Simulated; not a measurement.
**FrI (CsCl-type structure)**

Level of theory: DFT, PBE, scalar-relativistic, no spin polarisation; plane waves to 600 eV with PAW datasets, Γ-centred 6×6×6 mesh, 0.05 eV Gaussian smearing. The datasets are the program's generated set soft_2.

```xyz
2
Lattice="4.7402 0.0000 0.0000 0.0000 4.7402 0.0000 0.0000 0.0000 4.7402" Properties=species:S:1:pos:R:3 pbc="T T T"
Fr    0.0000    0.0000    0.0000
I     2.3701    2.3701    2.3701
```

This is a trial structure made by placing the elements on a prototype's sites, so it needn't be the stable form.

The cell is relaxed to zero pressure at this level.

Path: Γ–X–M–Γ–R–X | R–M, with Γ = (0.000, 0.000, 0.000), X = (0.000, 0.500, 0.000), M = (0.500, 0.500, 0.000), R = (0.500, 0.500, 0.500) in reciprocal vectors of the calculation's cell.

Levels between -4 and 4 eV from the Fermi level at the path's named points:
| point | below E_F (eV) | above E_F (eV) |
| --- | --- | --- |
| Γ | -1.68 -1.68 -1.68 | 1.65 2.76 2.76 |
| X | -2.99 -1.83 -1.83 | 3.77 |
| M | -2.26 -2.26 -1.65 | 2.49 3.34 |
| R | -2.70 -2.70 -2.70 |  |

**Question.** By these bands, is it a metal or an insulator, and if it has a gap, where are the band edges on this path?

**Answer.** An insulator with a gap of 3.29 eV on the path, the valence band topping at M and the conduction band bottoming at Γ; the smallest direct gap is 3.32 eV.

Formal charges Fr⁺, I⁻ balance and leave closed shells on every ion, so a band insulator is expected, and the gap is 3.29 eV.

Within 0.6 eV of the edges the projected states are 98 % I 5p at the top of the valence band and 79 % Fr 7s at the bottom of the conduction band. The lowest excitation takes an electron from I back to Fr, as in ionic insulators.

Semilocal functionals underestimate band gaps, commonly by a third or more. These numbers lack spin–orbit coupling.

Run time: a run of the PBE single point behind this (2 atoms in its input) took 16 s (wall time) on 2 threads of Arm Neoverse V1, with a peak memory of 0.67 GiB. Command: `dft run input.yaml --threads 2 --pin off --max-ram 3072MiB --backend cpu --events-out ev --progress --plain --runs-dir out`. The host was shared with other jobs. The program was a development build.
